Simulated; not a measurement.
NaMnCl₃:
Space group R-3, hexagonal axes (No. 148); a = 6.5762 Å, b = 6.5762 Å, c = 18.5866 Å, α = 90.00°, β = 90.00°, γ = 120.00°

```
atom  site  symmetry       x       y       z
----  ----  --------  ------  ------  ------
Na      6c        3.  0.0000  0.0000  0.1469
Mn      6c        3.  0.0000  0.0000  0.3403
Cl     18f         1  0.3713  0.0104  0.0776
```
(The calculation used a cell of 10 atoms; values per cell refer to that cell.)
The run is spin-polarised.

Relaxed at zero pressure with DFT-r²SCAN with PAW potentials.

The volume is raised by 6 % and shape and atoms relax at that volume. What pressure results, and how do the axes share the change?

-1.6 GPa; a 1.6 %, b 1.6 %, c 2.7 %; the energy rises by 7 meV/atom.

The gap sampled on the k-mesh is 3.49 eV before. And after?

3.59 eV.

Give the new structure.


Space group R-3, hexagonal axes (No. 148); a = b = 6.6822 Å, c = 19.0813 Å, α = β = 90.00°, γ = 120.00°

```
atom  site  symmetry       x       y       z
----  ----  --------  ------  ------  ------
Na      6c        3.  0.0000  0.0000  0.1457
Mn      6c        3.  0.0000  0.0000  0.3401
Cl     18f         1  0.3746  0.0109  0.0761
```

The phase is kept; no other phase was compared at this pressure.

The first step of the workflow began from a Materials Project structure, measured or hypothetical; the Crystallography Open Database files this formula in space group No. 148, but the cells were not matched. Its standing as an ambient phase is unchecked. The r²SCAN relaxation kept the symmetry of its start; whether a distortion lowers the energy is not shown. Magnetic state: ferromagnetic, chosen from 4 collinear starts compared on coarse meshes (ties went to the first, and starts can fall back to one state), not a proven ground state. Other orbital occupations within this spin state were not tried. No Hubbard U is applied.

Potentials: the later of the program's two PAW sets.
